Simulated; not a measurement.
Formation energy of AuCu3-type AcSb3

Method: PBEsol, scalar-relativistic; no spin polarisation; PAW, 600 eV, Γ-centred 6×6×6 mesh, 0.05 eV Gaussian smearing; PAW files: the program's generated set soft_2.

The start was a prototype's sites filled with these elements, not a measured cell.

Symmetry: Pm-3m, No. 221, cubic system. Conventional cell: a = 4.850 Å, b = 4.850 Å, c = 4.850 Å, α = 90.00°, β = 90.00°, γ = 90.00°. Ac (site symmetry m-3m) has 12 Sb at 3.43 Å as nearest neighbours. Sb (site symmetry 4/mmm) is surrounded by 4 Ac at 3.43 Å and 8 Sb at 3.43 Å. (Neighbours are counted to 15 % beyond the shortest distance.)

The elements were computed in their standard states with the same datasets, cutoff and functional (metals past bismuth relaxed, though not below 94.5 % of their measured volumes, the rest of the way estimated from pressure and bulk modulus). Absolute energies hang on the potentials; compare differences alone.

Energy of the relaxed cell (4 atoms, smearing extrapolated to zero): -35085.107 eV. Elements, in eV/atom: Ac -15858.377, Sb -6408.087.

Q: What is the formation energy?

A: [-35085.107 − (1 × -15858.377 + 3 × -6408.087)] / 4 = -0.62 eV/atom, or -60 kJ per mole of atoms.

The value is for 0 K, without zero-point energy. A negative value shows stability against the elements alone, not against other compounds or structures.

Spin–orbit coupling, which matters for such heavy elements, is left out.

Time and hardware: 5 of the runs behind this (PBEsol single point; inputs of 4 atoms) took 2.8 to 12 s of wall time each (median 3 s), on 4 threads of Arm Neoverse V1. Launch command: `dft run input.yaml --threads 4 --pin off --max-ram 4096MiB --backend cpu --events-out ev --progress --plain --runs-dir out`. The hosts were shared, and the program was a development build.
